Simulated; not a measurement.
RaHgO2 (space group R-3m, from a cell of BaHgO2)

The computed numbers are results of PBEsol, scalar-relativistic (no spin polarisation) in a plane-wave PAW code at 600 eV, Γ-centred 6×6×6 mesh, 0.05 eV Gaussian smearing; PAW files: the program's generated set soft_2.

```cif
data_structure
_symmetry_space_group_name_H-M 'R-3m:H'
_symmetry_Int_Tables_number 166
_cell_length_a 4.2345
_cell_length_b 4.2345
_cell_length_c 19.4000
_cell_angle_alpha 90.000
_cell_angle_beta 90.000
_cell_angle_gamma 120.000
_cell_volume 301.25
loop_
_atom_site_label
_atom_site_type_symbol
_atom_site_symmetry_multiplicity
_atom_site_Wyckoff_symbol
_atom_site_fract_x
_atom_site_fract_y
_atom_site_fract_z
_atom_site_occupancy
Ra1 Ra 3 b 0.66667 0.33333 0.83333 1
Hg1 Hg 3 a 0.00000 0.00000 0.00000 1
O1 O 6 c 0.00000 0.00000 0.89911 1
```

This is a trial structure made by placing the elements on a prototype's sites, so it needn't be the stable form.

The cell above was scaled in volume, and shape and atoms were relaxed at each volume within its symmetry. Energies are counted from the cell above.

Cell and atoms are those of this level's equilibrium.

| V (Å³/atom) | ΔE (meV/atom) | P (GPa) | gap on the mesh (eV) |
| --- | --- | --- | --- |
| 24.10 | 5.9 | 2.0 | 2.18 |
| 24.60 | 1.4 | 0.9 | 2.17 |
| 25.10 | 0.0 | 0.0 | 2.16 |
| 25.61 | 1.3 | -0.8 | 2.15 |
| 26.11 | 5.1 | -1.6 | 2.14 |

(1) What do the points give for the equilibrium volume, the bulk modulus and its pressure derivative (third-order Birch–Murnaghan)?

Answer:

(1) V0 = 25.11 Å³/atom, B0 = 44 GPa, B0′ = 4.1.

B0·V0 = 43.7 GPa × 25.11 Å³ = 6.86 eV/atom sets the scale: near the minimum ΔE ≈ ½ B0 V0 x², with x = V/V0 − 1, and a pressure of 0.4 GPa squeezes the volume by about 1 %. At the ends of the curve: x = −4.0 % predicts 5.5 meV/atom and the run gives 5.9; x = +4.0 % predicts 5.4 meV/atom and the run gives 5.1. The lopsidedness is anharmonic: atoms resist being pushed together more than being pulled apart.

Kohn–Sham gaps of semilocal functionals lie under measured ones, often by a third or more. These numbers lack spin–orbit coupling.

Wall times with 4 atoms in the input, where recorded: PBEsol fixed-volume relaxation (4 runs), 11 to 15 s each; PBEsol single point, 15 s. They ran on 4 threads of Arm Neoverse V2. Launch command: `dft run input.yaml --threads 4 --pin off --max-ram 4096MiB --backend cpu --events-out ev --progress --plain --runs-dir out`. The times give a sense of scale, and aren't a controlled comparison. The hosts were shared, and the program was a development build.
